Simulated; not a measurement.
The elements of this relaxed trial crystal are hidden behind letters.

```
lattice vectors (Å)
   4.1019    0.0000    0.0000
   0.0000    4.1019    0.0000
   0.0000    0.0000    4.1019
fractional positions
X 0.0000 0.0000 0.0000
Z 0.5000 0.5000 0.5000
Q 0.0000 0.5000 0.5000
Q 0.5000 0.0000 0.5000
Q 0.5000 0.5000 0.0000
```

Method: DFT PBE, scalar-relativistic, plane waves, PAW, and for the lanthanide a 4f-in-core norm-conserving potential. Cutoff 770 eV, Γ-centred 10×10×10 mesh (5-atom cell), Gaussian smearing of 0.10 eV, no spin polarisation.

| Item | Value |
| --- | --- |
| Space group | Pm-3m (No. 221) |
| Conventional cell | a = 4.102 Å |
| Volume per atom | 13.80 Å³ |
| Density | 9.92 g/cm³ |
| Formation energy | −0.99 eV/atom |
| Gap on the 10×10×10 mesh of the 5-atom cell | 0 eV (a metal) |

Energies are uncorrected and count from the elements' standard states at the same level.

Question: X is a lanthanide, Z is a d-block element of period 6 and Q is a p-block element of period 2. Which elements are they?

Answer: X = Er, Z = Au, Q = O, so the formula is ErAuO3, here in the cubic perovskite type. Density times volume gives a mean mass of 9.92 × 13.80/1.6605 = 82.4 u per atom, and this set has 82.4 u. Er is surrounded by 12 O at 2.90 Å and 8 Au at 3.55 Å; Au has 6 O at 2.05 Å and 8 Er at 3.55 Å; O has 2 Au at 2.05 Å, 4 Er at 2.90 Å and 8 O at 2.90 Å. Other sets within the hints have nearly the same mass, so mass alone doesn't settle it; this one was computed.

These runs have no spin–orbit coupling, which can matter for Au. The cell is a metal run without spin; a magnetic state may lie lower. A structure relaxed within its symmetry needn't be a true minimum.

The lanthanide is trivalent by construction, without f bands, f moments or other valences. The reference runs of the other elements, and any phases without the lanthanide, used 420 eV, which shifts energies against them by under 10 meV/atom. The lanthanide's reference is the lowest of its hcp, dhcp and fcc cells.

Wall times with 5 atoms in the input, where recorded: PBE single point (3 runs), 4.2 to 12 s each; PBE cell relaxation (2 runs), 18 to 48 s each. They ran on one thread of Arm Neoverse V1. Launch command: `dft run input.yaml --threads 1 --pin off --max-ram 2560MiB --backend cpu --events-out ev --progress --plain --runs-dir out`. Each time covers all that its run computed. The hosts were shared with other jobs. The program was a development build.
